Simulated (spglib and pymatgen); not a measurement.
**GeRh2 in Pnma**

```cif
data_Ge4Rh8
_chemical_formula_sum 'Ge4 Rh8'
_space_group_name_H-M_alt 'Pnma'
_space_group_IT_number 62
_space_group_name_Hall '-P 2ac 2n'
_cell_length_a 5.49900
_cell_length_b 4.01263
_cell_length_c 7.58417
_cell_angle_alpha 90.000
_cell_angle_beta 90.000
_cell_angle_gamma 90.000
loop_
_atom_site_label
_atom_site_type_symbol
_atom_site_symmetry_multiplicity
_atom_site_Wyckoff_symbol
_atom_site_fract_x
_atom_site_fract_y
_atom_site_fract_z
_atom_site_occupancy
Ge1 Ge 4 c 0.21482 0.25000 0.89518 1
Rh1 Rh 4 c 0.02992 0.25000 0.20340 1
Rh2 Rh 4 c 0.16166 0.25000 0.56970 1
```

**Question.** Describe the stacking of atomic layers parallel to (110) and the surface mesh of an ideal cut.

**Answer.** Surface mesh 6.807 Å × 7.584 Å, angle 90.0°, area 51.63 Å². The stacking repeats (up to a lateral shift) every 3.241 Å. Layers (atoms within 0.1 Å grouped), per mesh:

```
layer  height (Å)  atoms  gap to next (Å)
-----  ----------  -----  ---------------
1            0.00     Rh             0.19
2            0.19     Rh             0.43
3            0.62     Rh             0.17
4            0.79     Ge             0.23
5            1.02     Ge             0.17
6            1.19     Rh             0.43
7            1.62     Rh             0.19
8            1.81     Rh             0.43
9            2.24     Rh             0.17
10           2.41     Ge             0.23
11           2.64     Ge             0.17
12           2.81     Rh             0.43
```

The structure is the DFT-relaxed one (GGA, GGA+U or r2SCAN) of Materials Project entry mp-22585. By spglib and pymatgen, symprec 0.01 Å.
